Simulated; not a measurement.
Data sheet: LaBiS$_{2}$O (DFT)

LaBiS2O:
```yaml
crystal:
  lattice:
    - [3.97386, 0.00000, 0.00000]
    - [0.00000, 3.97386, 0.00000]
    - [0.00000, 0.00000, 13.75891]
  atoms:
    - { symbol: La, position: [0.50000, 0.00000, 0.59009] }
    - { symbol: La, position: [0.00000, 0.50000, 0.40991] }
    - { symbol: Bi, position: [0.00000, 0.50000, 0.87054] }
    - { symbol: Bi, position: [0.50000, 0.00000, 0.12946] }
    - { symbol: S, position: [0.50000, 0.00000, 0.89309] }
    - { symbol: S, position: [0.00000, 0.50000, 0.10691] }
    - { symbol: S, position: [0.00000, 0.50000, 0.68985] }
    - { symbol: S, position: [0.50000, 0.00000, 0.31015] }
    - { symbol: O, position: [0.00000, 0.00000, 0.50000] }
    - { symbol: O, position: [0.50000, 0.50000, 0.50000] }
```

Space group P4/nmm (No. 129); conventional cell a = b = 3.9739 Å, c = 13.7589 Å, α = β = γ = 90.00°.

Method: plane-wave PAW LDA. Structure relaxed to zero pressure with the same functional. Other levels are named where they apply.

**Cell and energy**

| Property | Result |
|---|---|
| Volume per atom | 21.73 Å³ |
| Density | 6.54 g/cm³ |
| Formation energy from the elements (no fitted shifts) | -1.83 eV/atom |

**Electronic structure**

| Quantity | Value |
|---|---|
| Band gap | 0.67 eV (smallest direct gap 0.67 eV) |
| Valence-band maximum | on the Γ–X line, 94 % of the way from Γ |
| Conduction-band minimum | on the Γ–X line, 95 % of the way from Γ (4 equivalent valleys) |
| Electron effective mass | 0.10, 0.11, 3.4 mₑ (principal values) |
| Hole effective mass | 0.11, 0.13, 2.8 mₑ (principal values) |

**Mechanics**

| Property | Result |
|---|---|
| Elastic constants (relaxed ions, GPa) | C11 = 151, C12 = 65.6, C13 = 42.3, C33 = 86.1, C44 = 15.2, C66 = 71.8 |
| Mechanical stability | stable (all eigenvalues of C positive) |
| Hill bulk and shear moduli | 72.5 and 30.7 GPa |
| Young's modulus | 80.6 GPa |
| Poisson's ratio | 0.31 |
| Debye temperature from the elastic constants | 259 K |

**Phonons**

| Quantity | Result |
|---|---|
| Highest zone-centre frequency (without LO–TO term) | 503 cm⁻¹ |
| Zone-centre stability | no imaginary mode at Γ |
| Dynamical stability on the path | unstable, down to 17i cm⁻¹ |

The first step of the workflow began from a Materials Project structure, measured or hypothetical; the Crystallography Open Database copy checked does not list it. Its standing as an ambient phase is unchecked. The cell was relaxed with LDA under the symmetry of its start. A crystal of weakly bound layers computed without a dispersion correction: the cell and the soft elastic constants depend strongly on that. The references are the lowest solids computed at this level, not always the standard phases (solids in place of the gases). Spin–orbit coupling is left out wherever it is not named.

Potentials: the earlier of the program's two PAW sets. The files were generated under PBE; for other functionals the program regenerates the frozen cores, and for LDA and PBEsol the local potential too.
